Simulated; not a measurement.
**Property card for Cs₂MnTe₂**

Cs2MnTe2:
```
Cs2MnTe2
1.0
    0.00004    -8.02546     0.00000
   -7.15861     0.00000     0.00000
    3.57409     4.01179    -7.70532
Cs Mn Te
4 2 4
Direct
  0.52535   0.85545   0.71125
  0.81618   0.64591   0.29300
  0.18450   0.35544   0.71122
  0.47532   0.14589   0.29296
  0.00034   0.25068   0.00211
  0.00034   0.75067   0.00211
  0.91867   0.09974   0.20056
  0.28041   0.59975   0.20057
  0.72028   0.40159   0.80363
  0.08203   0.90161   0.80368
```
The run is spin-polarised; directions of the spins, atom by atom: 0 0 0 0 ↑ ↓ 0 0 0 0.

Space group Ibam (No. 72); conventional cell a = 8.0255 Å, b = 15.4106 Å, c = 7.1586 Å, α = 90.00°, β = 90.00°, γ = 90.00°.

Method: plane-wave PAW r²SCAN. The cell and atoms are relaxed at this level. Other levels are named where they apply.

**Cell and energy**

```json
{
  "volume_per_atom": "44.27 Å³",
  "density": "4.32 g/cm³",
  "Formation energy from the elements (no fitted shifts)": "-1.13 eV/atom"
}
```

**Electronic structure**

```json
{
  "band_gap": "2.56 eV (indirect)",
  "valence_band_maximum": "at T2 (k = 0.000, 0.500, 0.500 in fractions of the reciprocal vectors)",
  "conduction_band_minimum": "at Z (k = 0.000, 0.000, 0.500 in fractions of the reciprocal vectors)",
  "smallest_direct_gap_on_the_standard_path": "2.74 eV",
  "electron_effective_mass": "0.63, 1.3, 1.7 mₑ (principal values)"
}
```

**Magnetism**

```json
{
 "magnetic_order": "antiferromagnetic",
 "net_moment": "0.00 μB per atom"
}
```

The first step of the workflow began from a Materials Project structure, measured or hypothetical; the Crystallography Open Database files this formula in space group No. 72, but the cells were not matched. Whether it is the stable phase at ambient conditions was not checked. The r²SCAN relaxation kept the symmetry of its start, as lowered by the spin order; whether a distortion lowers the energy is not shown. The final state is antiferromagnetic, chosen from 3 collinear starts compared on coarse meshes (ties went to the first, and starts can fall back to one state), not a proven ground state. Other orbital occupations within this spin state were not tried. No Hubbard U is applied. Point labels and valley counts follow the cell and symmetry of the run, lower than the named group. The references are the lowest solids computed at this level, not always the standard phases. The manganese reference at this level is a Cmcm phase, not α-Mn. Spin–orbit coupling is left out wherever it is not named.

Potentials: the later of the program's two PAW sets.
